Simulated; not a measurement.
Here is the system:

Be₂C:
```
Be2C
1.0
    0.00000     2.13386     2.13386
    2.13386     0.00000     2.13386
    2.13386     2.13386     0.00000
Be C
2 1
Direct
  0.75000   0.75000   0.75000
  0.25000   0.25000   0.25000
  0.00000   0.00000   0.00000
```

This is the LDA-relaxed structure.

Task: All from DFT-LDA with PAW potentials, unless another level is named. Predict the static dielectric constant ε0 (ions relaxed, cell fixed).

Result: 14.0.

Task: Give the Born charges (a third of the trace).

Result: Be +1.52, C -3.04 e.

Task: Predict the electronic dielectric constant ε∞ (DFPT).

Result: 6.84.

Space group Fm-3m (fluorite or antifluorite type). The LDA relaxation kept the symmetry of its start.

Potentials: the earlier of the program's two PAW sets. The files were generated under PBE; for other functionals the program regenerates the frozen cores, and for LDA and PBEsol the local potential too.
